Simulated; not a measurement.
A generated cell, not matched to a known phase here, of Cd2TeS: Cm (No. 8), mS24; a = 16.105 Å, b = 4.359 Å, c = 10.344 Å, α = 90.00°, β = 105.66°, γ = 90.00°. Computed with PBEsol (plane waves to 420 eV, PAW, scalar-relativistic). Element references, the lowest calculated here: Te (P3₁21), S (Fddd), Cd (P6₃/mmc).

Total energies (eV/atom, σ → 0; comparable only within this code, potentials and settings):

```json
[
 {"phase": "Cd2TeS (Cm)", "E (eV/atom)": "-6039.106"},
 {"phase": "Te (P3₁21)", "E (eV/atom)": "-6901.513"},
 {"phase": "S (Fddd)", "E (eV/atom)": "-884.892"},
 {"phase": "Cd (P6₃/mmc)", "E (eV/atom)": "-8184.063"},
 {"phase": "CdTe (F-43m)", "E (eV/atom)": "-7543.172"},
 {"phase": "CdS (P6₃mc)", "E (eV/atom)": "-4535.113"}
]
```

What is the formation energy of this Cm form of Cd2TeS from the elements?

E_f = -6039.106 − [2 × (-8184.063) + 1 × (-6901.513) + 1 × (-884.892)] / 4 = -0.47 eV/atom (-1.9 eV per formula unit).

How does this cell stand against the other phases calculated?

It lies 0.04 eV/atom above their hull: Cd2TeS → CdS + CdTe (CdTe F-43m, CdS P6₃mc) releases that much. A lower structure of this composition may exist.

Hull of the energies calculated here, no anion corrections, zero temperature, no zero-point energy; an uncalculated phase could lie lower. Values are rounded to 0.01 eV/atom. Not shown to be the ambient phase of their composition (a lower form may be missing, and a cell relaxed within its start's symmetry can be a saddle point): Cd2TeS (Cm). Spin-orbit coupling is missing from these energies, which matters for elements this heavy. The compounds carry no spin polarisation.
